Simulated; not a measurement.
## ThCl₂ (MoSi2-type structure)

Method: PBEsol, scalar-relativistic; no spin polarisation; PAW, 420 eV, Γ-centred 12×12×12 mesh, 0.05 eV Gaussian smearing; PAW files: the program's generated set soft_2.

```cif
data_structure
_symmetry_space_group_name_H-M 'I4/mmm'
_symmetry_Int_Tables_number 139
_cell_length_a 3.4886
_cell_length_b 3.4886
_cell_length_c 11.5734
_cell_angle_alpha 90.000
_cell_angle_beta 90.000
_cell_angle_gamma 90.000
_cell_volume 140.85
loop_
_atom_site_label
_atom_site_type_symbol
_atom_site_symmetry_multiplicity
_atom_site_Wyckoff_symbol
_atom_site_fract_x
_atom_site_fract_y
_atom_site_fract_z
_atom_site_occupancy
Th1 Th 2 a 0.00000 0.00000 0.00000 1
Cl1 Cl 4 e 0.00000 0.00000 0.36222 1
```

The cell came from substitution into a structure type; whether the compound takes it is for experiment to say.

The cell is relaxed to zero pressure at this level.

The run used a cell of 3 atoms; the mesh refers to it.

```
Volume                                                : 23.47 Å³/atom
Band gap                                              : zero (metallic)
Density of states at the Fermi level                  : 0.81 states/(eV·atom)
Formation energy from the elements (0 K, uncorrected) : -1.67 eV/atom
```

Problem. Estimate the f electrons (orthogonalised atomic orbitals) at this level of theory (PBEsol).

Solution. Th 0.65.

A formal count (Th⁴⁺, Cl⁻) leaves 2 electrons a formula unit beyond the anions' closed shells. They go into the bands above the anion p states, which fits the metal found.

These numbers lack spin–orbit coupling. The structure is layered, and this functional has no dispersion term, so the layers' spacing is poorly fixed, often too long, and so is what hangs on it. Compounds of this kind are often insulators, so the metal found may come from the functional, which lacks a U or exact exchange, or from the structure.

Wall times with 3 atoms in the input, where recorded: PBEsol fixed-volume relaxation (4 runs), 11 to 15 s each; PBEsol single point, 14 s. They ran on 4 threads of Arm Neoverse V2. Launch command: `dft run input.yaml --threads 4 --pin off --max-ram 4096MiB --backend cpu --events-out ev --progress --plain --runs-dir out`. Each time covers all that its run computed. The hosts were shared, and the program was a development build.
